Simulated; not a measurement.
LaN (rock salt, Fm-3m), the unnamed program at the r²SCAN level (PAW). The conduction-band minimum lies at X, with 3 equivalent valleys. Second derivatives d²E/dk² of the lowest band at one valley (eV·Å²), along Cartesian directions:

```
direction  d²E/dk²
---------  -------
[100]        5.707
[010]        50.91
[001]        50.91
[110]        28.31
[101]        28.31
[011]        50.91
```

### Question
Find the principal effective masses, the density-of-states mass and the conductivity mass.

### Answer
Off-diagonal terms follow from H_xy = H[110] − (H_xx + H_yy)/2, and m*/mₑ = 7.620 eV·Å² over each eigenvalue: 0.15, 0.15, 1.3. One valley's DOS mass (m₁m₂m₃)^(1/3) = 0.31, conductivity mass 3/(Σ 1/mᵢ) = 0.21 mₑ.

### Question
What effective density of states Nc follows at 300 K for parabolic valleys?

### Answer
Nc = 2.509e19 × 3 × (0.31)^(3/2) ≈ 1.3e19 cm⁻³.

The start of the workflow was typed in or built on a structure type; the Crystallography Open Database files this formula in space group No. 225, but the cells were not matched. Whether it is the stable phase at ambient conditions was not checked. The r²SCAN relaxation kept the symmetry of its start; whether a distortion lowers the energy is not shown. Spin–orbit coupling is left out wherever it is not named.

Potentials: the earlier of the program's two PAW sets.

Edges and masses are those of Kohn–Sham bands, whose gap is no quasiparticle gap.
